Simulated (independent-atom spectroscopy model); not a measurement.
Angle-resolved photoemission from 0.69 nm TiN on InP

Simulated: angle-resolved photoelectron peak ratio of a uniform film on a substrate, with effective attenuation lengths from TPP-2M inelastic mean free paths (nominal band gaps) corrected for elastic scattering by the single-scattering albedo, Dirac-Hartree-Slater cross sections, magic-angle geometry in the dipole approximation. Angles are from the surface normal. Film TiN (4.77 g/cm³) on InP (4.81 g/cm³), photon energy 1486.7 eV, peaks Ti 2p3/2 (film) and In 3d5/2 (substrate).

Attenuation lengths: 1.71 nm for the film peak in the film, 1.72 nm for the substrate peak in the film and 1.98 nm in the substrate.

The ratio is R = R∞·[1 − exp(−d/(L_f cos θ))]/exp(−d/(L_s cos θ)), with L_f and L_s the first two lengths and R∞ = 0.7836 the ratio of the bulk signals, which holds the third.

```
emission angle (°)  film/substrate ratio
                 0                 0.389
                10                 0.396
                20                 0.420
                30                 0.464
                40                 0.542
                45                 0.601
                50                 0.682
                55                 0.797
```
